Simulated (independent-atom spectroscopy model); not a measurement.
Microprobe k-ratios of Tb₂Ti₂S₂O₅

Material: Tb₂Ti₂S₂O₅, density 5.655 g/cm³ (from a cell in the Crystallography Open Database). k-ratios are calculated against notional pure-element standards by Monte Carlo with 8000 tracks; absorption is included, secondary fluorescence is not, and H to Be give no line. Absorption of lines under 1 keV comes from tables that are poor there, so their k-ratios are uncertain by tens of per cent; lines near an edge of the matrix are ill-defined too.

Beam 15 keV at normal incidence, take-off angle 40°.

```
 line  mass share (%)  k-ratio  k / mass fraction  escaping fraction  mean depth (nm)
Tb Lα            57.0    0.475               0.83               0.96              220
Ti Kα            17.2    0.170               0.99               0.92              260
 S Kα            11.5   0.0955               0.83               0.68              300
 O Kα            14.3   0.0517               0.36               0.19              340
```

Run: 0.54 s of CPU time on 1 thread of Intel(R) Xeon(R) Processor @ 2.60GHz (shared host), peak memory 0.87 GiB. The time includes the standards where they had not yet been cached.
